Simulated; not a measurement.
A starting guess for V:

```
CELL_PARAMETERS angstrom
     -1.51000     1.51000     1.51000
      1.51000    -1.51000     1.51000
      1.51000     1.51000    -1.51000
ATOMIC_POSITIONS crystal
  V  0.00000 0.00000 0.00000
```
Starting moments (μB, in the order of the atoms V): 2.0.

Question: What pressure does the unnamed program at the LDA level (PAW) find here?

Answer: -16.8 GPa.

Question: Cell and atoms are relaxed under the start's symmetry. What changes?

Answer: The volume shrinks by 9.0 % and the energy changes by -70 meV/atom; space group Im-3m. Structure at the end of this first relaxation, on a 15×15×15 k-mesh:
```
CELL_PARAMETERS angstrom
     -1.46324     1.46324     1.46324
      1.46324    -1.46324     1.46324
      1.46324     1.46324    -1.46324
ATOMIC_POSITIONS crystal
  V  0.00000 0.00000 0.00000
```

Symmetry was held in the LDA relaxation. The workflow began spin-polarised and lost its moments.

Potentials: the earlier of the program's two PAW sets. The files were generated under PBE; for other functionals the program regenerates the frozen cores, and for LDA and PBEsol the local potential too.
